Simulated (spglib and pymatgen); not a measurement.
## WO3 structure problem

An unreduced description of a crystal follows.

```cif
data_O3W
_chemical_formula_sum 'O3 W1'
_space_group_name_H-M_alt 'P 1'
_space_group_IT_number 1
_cell_length_a 3.80620
_cell_length_b 5.38278
_cell_length_c 6.59254
_cell_angle_alpha 35.264
_cell_angle_beta 125.264
_cell_angle_gamma 135.000
loop_
_space_group_symop_operation_xyz
  'x, y, z'
loop_
_atom_site_label
_atom_site_type_symbol
_atom_site_fract_x
_atom_site_fract_y
_atom_site_fract_z
_atom_site_occupancy
O1 O 0.30190 0.01995 0.30394 1
O2 O 0.80190 0.51995 0.80394 1
O3 O 0.30190 0.51995 0.30394 1
W1 W 0.80190 0.01995 0.30394 1
```

**Question.** Find the space group, the conventional cell and the occupied Wyckoff positions.

**Answer.** Cubic, point group m-3m, Pearson symbol cP4, ReO3 type structure; the primitive cell holds 4 atoms. Sites, in one of the equivalent choices of origin:

Space group Pm-3m (No. 221); a = 3.8062 Å, b = 3.8062 Å, c = 3.8062 Å, α = 90.00°, β = 90.00°, γ = 90.00°

```json
[
 {"atom": "W", "site": "1a", "symmetry": "m-3m", "x": "0.0000", "y": "0.0000", "z": "0.0000"},
 {"atom": "O", "site": "3d", "symmetry": "4/mm.m", "x": "0.0000", "y": "0.0000", "z": "0.5000"}
]
```

Coordinates from mp-19390 of the Materials Project (computed, not measured). Worked out with spglib and pymatgen to 0.01 Å.
